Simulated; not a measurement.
MnSi:
```yaml
crystal:
  lattice:
    - [4.51821, 0.00000, 0.00000]
    - [0.00000, 4.51821, 0.00000]
    - [0.00000, 0.00000, 4.51821]
  atoms:
    - { symbol: Mn, position: [0.13642, 0.13642, 0.13642] }
    - { symbol: Mn, position: [0.36358, 0.86358, 0.63642] }
    - { symbol: Mn, position: [0.63642, 0.36358, 0.86358] }
    - { symbol: Mn, position: [0.86358, 0.63642, 0.36358] }
    - { symbol: Si, position: [0.84518, 0.84518, 0.84518] }
    - { symbol: Si, position: [0.65482, 0.15482, 0.34518] }
    - { symbol: Si, position: [0.34518, 0.65482, 0.15482] }
    - { symbol: Si, position: [0.15482, 0.34518, 0.65482] }
```
The run is spin-polarised; directions of the spins, atom by atom: ↑ ↑ ↑ ↑ 0 0 0 0.

Relaxed with PBE. Special points in fractions of this cell's reciprocal vectors: Γ (0.000, 0.000, 0.000); X (0.000, 0.500, 0.000); M (0.500, 0.500, 0.000); R (0.500, 0.500, 0.500); X1 (0.500, 0.000, 0.000).

List the band energies nearest the Fermi level at these points for DFT-PBE with PAW potentials.

In eV from the Fermi level; about four levels below and three above (degenerate sets whole), none deeper than 8.9 eV; points with the same levels are listed once.

```
k                                  below                above
---  -----------------------------------  -------------------
Γ ↑        -0.38 -0.38 -0.38 -0.32 -0.32       0.78 0.78 0.78
X ↑              -0.62 -0.62 -0.13 -0.13  0.31 0.31 1.84 1.84
M ↑              -1.05 -1.05 -0.59 -0.59  0.77 0.77 1.32 1.32
R ↑              -0.70 -0.70 -0.70 -0.70  0.62 0.62 0.62 0.62
Γ ↓  -1.91 -1.91 -1.91 -1.42 -1.42 -1.42       0.67 0.67 0.67
X ↓              -1.20 -1.20 -0.42 -0.42  0.61 0.61 0.91 0.91
M ↓              -0.51 -0.51 -0.26 -0.26  0.61 0.61 1.47 1.47
R ↓              -1.89 -1.89 -1.89 -1.89  0.07 0.07 0.07 0.07
```

Space group P2_13. The PBE relaxation kept the symmetry of its start. Magnetic state: ferromagnetic, chosen from 4 collinear starts compared on coarse meshes (ties went to the first, and starts can fall back to one state), not a proven ground state. Textbook magnetic order: helical.

Potentials: the later of the program's two PAW sets.
